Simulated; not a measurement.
Sb₂Se₃: a ladder of calculations

Cell of run 1: an entry of the Crystallography Open Database (COD), atoms as given.

Space group Pnma (No. 62); a = 11.6800, b = 3.9800, c = 11.5800 Å.

```
site  Wyckoff  site symmetry       x       y       z
 Sb1       4c            .m.  0.0305  0.2500  0.3280
 Sb5       4c            .m.  0.3522  0.2500  0.5397
 Se9       4c            .m.  0.2132  0.2500  0.1935
Se13       4c            .m.  0.8698  0.2500  0.5566
Se17       4c            .m.  0.0534  0.2500  0.8732
```

One atom of each set is listed.

Relaxed positions (PBE, cell held):

Sb1 (0.0241, 0.2500, 0.3281)
Sb5 (0.3504, 0.2500, 0.5389)
Se9 (0.2158, 0.2500, 0.1957)
Se13 (0.8714, 0.2500, 0.5534)
Se17 (0.0563, 0.2500, 0.8690)

All runs are DFT with the program (plane waves and PAW, scalar-relativistic unless spin–orbit coupling is named, Γ-centred meshes, Fermi–Dirac smearing where given) in this cell.

Run 1: PBE, atoms as given; 420 eV, 3×7×3 k-points, smearing 0.02 eV.
Run 2: PBE, atoms relaxed; 420 eV, 3×7×3 k-points, smearing 0.02 eV.
Run 3: r2SCAN, at the relaxed atoms; 500 eV, 3×7×3 k-points, smearing 0.02 eV.

```tsv
run	Sb1 V_zz (η)	Sb5 V_zz (η)	Se9 V_zz (η)	Se13 V_zz (η)
1	-13.34 (0.36)	-18.51 (0.00)	9.06 (0.75)	-28.6 (0.28)
2	-10.06 (0.49)	-13.73 (0.00)	7.15 (0.64)	-26.0 (0.14)
3	?	?	?	?
```

V_zz in 10²¹ V/m²; 4 of the 5 sets of like atoms are followed.

Question: Estimate the row of run 3.

Answer: Sb1: -11.20 (0.49); Sb5: -15.31 (0.02); Se9: 7.41 (0.75); Se13: -27.4 (0.16). It lies nearest to run 2, from whose tensors on these sites it differs by 1.58 at most (largest principal value of the difference, on Sb5). Taken one at a time, the positions of the atoms (as given or relaxed) move the tensors on these sites by up to 5.06 (largest principal value of the change, on Sb5), the functional (r2SCAN with its higher cutoff) by 1.58 (Sb5).

Without spin–orbit coupling (the program notes it for Sb) the gradients can shift by some per cent, and by up to a factor of two, as the program warns. With these PAW files V_zz is typically within 2 to 3 % of all-electron values, but misses above 10 % occur on Sb. In runs 1, 3 the atoms aren't at the calculated equilibrium (largest force 0.59, 0.31 eV/Å).

Timing: 3 timed runs behind this (inputs of 20 atoms) needed 2.1 to 7.1 min of wall time each, on 2 threads of Intel Xeon at 2.5 GHz (Skylake/Cascade Lake). Launch command: `dft run input.yaml --threads 2 --pin off --max-ram 5120MiB --backend cpu --events-out ev --progress --plain --runs-dir out`. The hosts were shared, and the program was a development build.
